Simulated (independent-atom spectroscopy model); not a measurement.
LuCu₃S₃: X-ray fluorescence

Material: LuCu₃S₃, density 6.494 g/cm³ (from a DFT-relaxed cell). Calculated with the Sherman equation for a thick sample under monochromatic light: primary fluorescence only, ideal detector. Only a fixed set of main lines is modelled (Kα, Kβ; from Sc Lℓ, Lη, Lα, Lβ1-4,6,15, Lγ1-3; from Gd Mα and Mβ, which are rough), and Siegbahn partners within 80 eV are merged at their weighted mean. Lines under 1 keV or 0.3 % are left out.

Conditions: 40 keV photons, incidence 30°, take-off 60° from the surface.

| energy (keV) | assignment | relative intensity | depth (μm) |
| --- | --- | --- | --- |
| 1.582 | Lu Mα1,2 | 0.33 | 0.59 |
| 6.753 | Lu Lℓ | 1.0 | 8.1 |
| 7.650 | Lu Lα1,2 | 30.3 | 11 |
| 7.857 | Lu Lη | 0.58 | 12 |
| 8.041 | Cu Kα1,2 | 100.0 | 12 |
| 8.607 | Lu Lβ4 | 8.4 | 15 |
| 8.709 | Lu Lβ1 | 27.5 | 15 |
| 8.738 | Lu Lβ6 | 0.44 | 15 |
| 8.847 | Lu Lβ3 | 11.7 | 16 |
| 8.905 | Cu Kβ1,3 | 17.0 | 16 |
| 9.048 | Lu Lβ2,15 | 3.5 | 7.5 |
| 10.144 | Lu Lγ1 | 2.4 | 7.1 |
| 10.490 | Lu Lγ2,3 | 2.2 | 6.7 |

The depth is the 1/e sampling depth of each line in this geometry.

No peak is listed for S: its lines are not excited, lie outside the range or fall under the cut.
